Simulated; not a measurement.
The computed numbers are results of PBEsol, scalar-relativistic (no spin polarisation) in a plane-wave PAW code at 600 eV, 10×10×10 k-mesh, Gaussian smearing of 0.05 eV. The datasets are the program's generated set soft_2.

The calculation on XS, where X is one element, gave:

```yaml
Space_group: Fm-3m (No. 225)
Conventional_cell: a = 6.015 Å, b = 6.015 Å, c = 6.015 Å, α = 90.00°, β = 90.00°, γ = 90.00°
Volume: 27.20 Å³/atom
Band_gap: zero (metallic)
Density_of_states_at_the_Fermi_level: 0.58 states/(eV·atom)
f_electrons_orthogonalised_atomic_orbitals: X 0.52
Formation_energy_from_the_elements_0_K_uncorrected: -2.10 eV/atom
Bulk_modulus_Birch–Murnaghan: 83 GPa
Pressure_derivative_B0′: 4.7
```

Sites: X on 4b, S on 4a.

Q: Which element is X?
A. Ac
B. Fr
C. Th
D. Pa

A: A. X is Ac, so the compound is AcS.

This is a trial structure made by placing the elements on a prototype's sites, so it needn't be the stable form.

Spin–orbit coupling, which matters for such heavy elements, is left out. The cell is a metal with an odd number of electrons, and spin polarisation wasn't tried.

Run times: 5 of the runs behind this (PBEsol single point; inputs of 2 atoms) needed 2.4 to 7 s of wall time each (median 2.6 s), on 4 threads (processor not recorded). The program was a development build.
